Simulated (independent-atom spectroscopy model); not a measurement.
Monte Carlo simulation with 6000 electron tracks, free-atom Dirac elastic cross sections and the Joy-Luo stopping power; no straggling, secondaries or channelling. Densities come from database cells, mostly DFT-relaxed, and some compounds are hypothetical. Beam energy 25 keV, normal incidence.

Question: Order these materials by depth holding 99 % of tracks (nm), smallest first.
A. K₂NbCl₆ (2.56 g/cm³)
B. Eu₃B₂O₆F₃ (5.999 g/cm³)
C. Nd₃Si₆Pd₂₀ (9.701 g/cm³)
D. Li₄Nb₃V₅O₁₆ (4.33 g/cm³)
E. K₂NiF₄ (3.354 g/cm³)
F. Gd₂AlFe₃ (8.289 g/cm³)

Answer: C (1400), F (1700), B (2300), D (3000), E (3800), A (5100).

Run times: 6 timed runs behind this (inputs of 6 to 29 atoms) took 0.95 to 3.5 s of wall time each (median 1.4 s), on one thread of Intel Xeon at 2.6 GHz (Ice Lake). The hosts were shared with other jobs, which can slow a run.
